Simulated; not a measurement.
ZnO:
```cif
data_O4Zn4
_chemical_formula_sum 'Zn4 O4'
_space_group_name_H-M_alt 'Fm-3m'
_space_group_IT_number 225
_space_group_name_Hall '-F 4 2 3'
_cell_length_a 4.26501
_cell_length_b 4.26501
_cell_length_c 4.26501
_cell_angle_alpha 90.000
_cell_angle_beta 90.000
_cell_angle_gamma 90.000
loop_
_atom_site_label
_atom_site_type_symbol
_atom_site_symmetry_multiplicity
_atom_site_Wyckoff_symbol
_atom_site_fract_x
_atom_site_fract_y
_atom_site_fract_z
_atom_site_occupancy
Zn1 Zn 4 b 0.50000 0.50000 0.50000 1
O1 O 4 a 0.00000 0.00000 0.00000 1
```
(The calculation used a cell of 2 atoms; values per cell refer to that cell.)

Relaxed with PBEsol.

Give the optical modes at the zone centre with their infrared activity from DFPT, PBEsol in a plane-wave PAW code.

Transverse frequencies, without the LO–TO term; a row sums one degenerate level.

| ω (cm⁻¹) | degeneracy | IR ((D/Å)²/amu) | activity | symmetry |
|---|---|---|---|---|
| 234 | 3 | 31.15 | IR | T1u |

How high does the top mode go among those that the LO–TO term moves?

515 cm⁻¹ for q along x.

This is a known high-pressure phase of the composition, computed here at zero pressure and temperature. The cell was relaxed with PBEsol under the symmetry of its start; phonons on a q-mesh show no instability.

Potentials: the earlier of the program's two PAW sets. The files were generated under PBE; for other functionals the program regenerates the frozen cores, and for LDA and PBEsol the local potential too.
